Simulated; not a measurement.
YN:
```xyz
2
Lattice="0.0000 2.4480 2.4480 2.4480 0.0000 2.4480 2.4480 2.4480 0.0000" Properties=species:S:1:pos:R:3 pbc="T T T"
Y      0.0000     0.0000     0.0000
N      2.4480     2.4480     2.4480
```

Relaxed with r²SCAN. Independent-particle spectrum: no excitons, no local fields, no scissors shift; 0.1 eV broadening; ε₁ of the summed bands alone.

**Question.** Tabulate the dielectric function from DFT-r²SCAN with PAW potentials.

**Answer.** 

| E (eV) | ε₁ xx | ε₂ xx |
|---|---|---|
| 0.0 | 9.46 | 0.00 |
| 0.3 | 9.60 | 0.00 |
| 0.6 | 10.13 | 0.00 |
| 0.9 | 12.10 | 0.30 |
| 1.2 | 11.57 | 4.73 |
| 1.5 | 9.22 | 5.26 |
| 1.8 | 7.98 | 5.13 |
| 2.1 | 7.20 | 4.92 |
| 2.4 | 6.71 | 4.72 |
| 2.7 | 6.35 | 4.56 |
| 3.0 | 6.09 | 4.48 |
| 3.3 | 5.91 | 4.52 |
| 3.6 | 5.42 | 4.86 |
| 3.9 | 4.83 | 4.42 |
| 4.2 | 4.70 | 4.03 |
| 4.5 | 4.75 | 3.71 |
| 4.8 | 5.06 | 3.49 |
| 5.1 | 5.34 | 3.64 |
| 5.4 | 5.62 | 3.82 |
| 5.7 | 5.95 | 4.52 |
| 6.0 | 5.63 | 5.09 |
| 6.3 | 5.34 | 5.45 |
| 6.6 | 5.05 | 5.80 |
| 6.9 | 4.80 | 6.11 |
| 7.2 | 4.60 | 6.46 |
| 7.5 | 4.49 | 7.09 |
| 7.8 | 3.07 | 8.52 |
| 8.1 | 1.75 | 7.52 |
| 8.4 | 1.69 | 6.79 |
| 8.7 | 1.60 | 7.67 |
| 9.0 | 0.50 | 7.76 |
| 9.3 | -0.04 | 8.22 |
| 9.6 | -2.04 | 7.68 |
| 9.9 | -3.53 | 6.58 |
| 10.2 | -4.43 | 4.36 |
| 10.5 | -3.48 | 3.04 |
| 10.8 | -2.90 | 2.06 |
| 11.1 | -2.42 | 1.95 |
| 11.4 | -2.02 | 1.44 |
| 11.7 | -1.61 | 1.14 |
| 12.0 | -1.25 | 0.89 |

**Question.** From ε at 1.2 eV (xx: 11.57 + 4.73i), find n, k, the normal reflectivity and the absorption coefficient.

**Answer.** n = 3.47, k = 0.682, R = 32 %, α = 2kE/ħc = 83000 cm⁻¹.

With all bands, ε∞ without local fields is 9.53.

Space group Fm-3m (rock salt). The cell was relaxed with r²SCAN under the symmetry of its start. No spin polarisation was allowed. Spin–orbit coupling is left out wherever it is not named.

Potentials: the earlier of the program's two PAW sets.
